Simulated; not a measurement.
RbHO:
```xyz
6
Lattice="4.1468 0.0000 0.0000 0.0000 4.1189 0.0000 -1.4840 0.0000 5.7703" Properties=species:S:1:pos:R:3 pbc="T T T"
Rb     0.2926     1.0297     1.6727
Rb     2.3701     3.0892     4.0976
H      0.6009     1.0297     5.3199
H      2.0619     3.0892     0.4504
O      0.2113     1.0297     4.4272
O      2.4515     3.0892     1.3431
```

x, y and z are the axes in which the lattice vectors are written.

**Question.** Give the high-frequency dielectric tensor and the Born effective charge tensors of the independent atoms from DFPT, plane-wave PAW PBEsol.

**Answer.** 
ε∞:
```
 2.55   0.00  -0.06
 0.00   2.63   0.00
-0.06   0.00   2.50
```
Z* of atom 1 (Rb), rows: field, columns: displacement, in e:
```
1.20  0.00  0.01
0.00  1.16  0.00
0.01  0.00  1.20
```
Z* of atom 3 (H), rows: field, columns: displacement, in e:
```
 0.22   0.00  -0.12
 0.00   0.43   0.00
-0.11   0.00   0.08
```
Z* of atom 5 (O), rows: field, columns: displacement, in e:
```
-1.42   0.00   0.11
 0.00  -1.58   0.00
 0.09   0.00  -1.28
```

Static charges for comparison (Bader): Rb1 +0.82, H3 +0.49, O5 -1.31 e. Born charges measure polarisation by displacement and can exceed these by far.

Space group P2_1/m. The first step of the workflow began from a Materials Project structure, measured or hypothetical; the Crystallography Open Database copy checked does not list it. Its standing as an ambient phase is unchecked. The PBEsol relaxation kept the symmetry of its start; its stability against distortions is not shown here. Scalar-relativistic: spin–orbit coupling is off unless named, which matters more the heavier the elements.

Potentials: the later of the program's two PAW sets.
